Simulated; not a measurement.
PrTl3:
```
PrTl3
1.0
    4.82743     0.00000     0.00000
    0.00000     4.82743     0.00000
    0.00000     0.00000     4.82743
Tl Pr
3 1
Direct
  0.00000   0.50000   0.50000
  0.50000   0.00000   0.50000
  0.50000   0.50000   0.00000
  0.00000   0.00000   0.00000
```
Starting moments (μB, in the order of the atoms Tl Tl Tl Pr): 0.0 0.0 0.0 2.7.

Relaxed with r²SCAN. Special points in fractions of this cell's reciprocal vectors: Γ (0.000, 0.000, 0.000); X (0.000, 0.500, 0.000); M (0.500, 0.500, 0.000); R (0.500, 0.500, 0.500).

Task: List the band energies nearest the Fermi level at these points for DFT-r²SCAN with PAW potentials.

Result: In eV from the Fermi level; about four levels below and three above (degenerate sets whole), none deeper than 8.9 eV; points with the same levels are listed once.

```csv
k,below,above
Γ ↑,-1.09 -1.09 -1.08 -0.55 -0.55 -0.11,1.55 1.55 2.04
X ↑,-0.65 -0.50 -0.23 -0.05,1.27 1.30 1.65 1.66
M ↑,-0.38 -0.16 -0.13 -0.02,1.20 1.26 1.43
R ↑,-1.64 -1.64 -1.62 -0.44 -0.44,0.02 1.38 1.38
Γ ↓,-4.19 -4.18 -1.00 -1.00 -0.98,2.36 2.54 2.58 2.58
X ↓,-3.71 -0.94 -0.93 -0.43,1.79 1.83 1.95
M ↓,-7.21 -6.24 -6.23 -2.92,0.20 0.22 1.21
R ↓,-3.06 -1.48 -1.48 -1.48,2.48 2.48 2.60
```

Space group Pm-3m (Cu3Au type). The workflow started from an entry of the Crystallography Open Database (COD). Its standing as an ambient phase is unchecked. Symmetry was held in the r²SCAN relaxation; whether a distortion lowers the energy is not shown. Magnetic state: ferromagnetic, the only order run, not a proven ground state. The cell computed holds one magnetic atom, so no antiferromagnetic order was within reach. Caveat: open 4f shells can settle in a state that is not the lowest. Here the 4f electrons settled in an occupation that breaks the cubic symmetry, with the first axis unlike the other two: 4f triplets at Γ are split, and X or M points that are equivalent in Pm-3m can differ in their levels. Other orbital occupations within this spin state were not tried. No Hubbard U is applied. Scalar-relativistic: spin–orbit coupling is off unless named, which matters more the heavier the elements.

Potentials: the later of the program's two PAW sets.
